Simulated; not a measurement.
# RaS, relaxed from a wurtzite start to space group P6_3/mmc (read at 0.02 Å)

Level of theory: DFT, PBEsol, scalar-relativistic, no spin polarisation; plane waves to 600 eV with PAW datasets, 6×6×4 k-mesh, Gaussian smearing of 0.05 eV. The datasets are the program's generated set soft_2.

```
Ra S
1.0
     5.46925    0.00000    0.00000
    -2.73463    4.73651    0.00000
     0.00000    0.00000    6.48030
Ra S
2 2
Direct
  0.66667 0.33333 0.06260
  0.33333 0.66667 0.56260
  0.66667 0.33333 0.56260
  0.33333 0.66667 0.06260
```

This is a trial structure: the heavier alkaline earths' oxides and chalcogenides take the rock-salt structure.

Elastic constants come from the stress of slightly strained cells with relaxed atoms, in GPa, Voigt order xx, yy, zz, yz, xz, xy in the Cartesian frame of the vectors above.

```
41.6 37.2 13.5  0.0  0.0  0.0
37.2 41.6 13.5  0.0  0.0  0.0
13.5 13.5 86.2  0.0  0.0  0.0
 0.0  0.0  0.0 12.7  0.0  0.0
 0.0  0.0  0.0  0.0 12.7  0.0
 0.0  0.0  0.0  0.0  0.0  2.2
```

Q: Is the crystal mechanically stable, and what are its polycrystalline moduli?

A: Stable against homogeneous strain: the smallest eigenvalue of the tensor is 2.2 GPa. Hill averages: K = 33 GPa, G = 8.5 GPa, E = 24 GPa, ν = 0.38.

The equation of state, an independent route, gives B0 = 33 GPa; its match is the Reuss value, 33 GPa, which holds for uniform pressure.

It ran for 27 s on 4 threads of AMD EPYC 9R45 96-Core Processor (Zen 5) (shared host), peak memory 1.2 GiB.

These numbers lack spin–orbit coupling.
